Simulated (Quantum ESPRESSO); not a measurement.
**Kohn-Sham bands of SiO₂ (Fd-3m)**

```
SiO2
1.0
    0.00000     3.69936     3.69936
    3.69936     0.00000     3.69936
    3.69936     3.69936     0.00000
Si O
2 4
Cartesian
 -1.84968  -1.84968  -1.84968
  3.69936   3.69936   3.69936
 -0.92484  -0.92484  -2.77452
 -0.92484  -2.77452  -0.92484
 -2.77452  -2.77452  -2.77452
 -2.77452  -0.92484  -0.92484
```

Materials Project entry mp-8352; symmetrised, unrelaxed at this level. COD (Crystallography Open Database) has the formula in 34 space groups, this one among them (matched by group alone). Level: PBEsol, no spin polarisation, no spin-orbit coupling; pw.x of Quantum ESPRESSO at 68 Ry with PseudoDojo potentials, 6×6×6 k-points, Wannier90. Density: 8×8×8 mesh, cold smearing 0.01 Ry.

Problem. List the Kohn-Sham levels between −8 and 8.6 eV relative to the valence-band maximum at the high-symmetry points, as a band run of pw.x on that density gives them (levels within 2 meV counted together).

Solution. 
```csv
point,k (reciprocal lattice),levels (eV)
Γ,0.000 0.000 0.000,"-6.02 (×3), -2.59 (×2), -2.09 (×3), 0.00 (×3), 5.55"
X,0.500 0.000 0.500,"-7.88 (×2), -5.50 (×2), -2.85 (×2), -2.50 (×2), -1.44 (×2), -0.68 (×2), 8.38 (×2)"
U,0.625 0.250 0.625,"-7.53, -5.58, -5.51, -3.09, -2.74, -2.55, -1.97, -1.62, -1.23, -1.13, -0.50"
K,0.375 0.375 0.750,"-7.53, -5.58, -5.51, -3.09, -2.74, -2.55, -1.97, -1.62, -1.23, -1.13, -0.50"
L,0.500 0.500 0.500,"-6.63, -5.77 (×2), -3.10, -2.43 (×2), -2.01 (×2), -1.01 (×2), 0.00, 7.70, 8.22"
W,0.500 0.250 0.750,"-7.87 (×2), -5.53 (×2), -3.00 (×2), -2.20 (×2), -1.45 (×2), -0.81 (×2)"
```
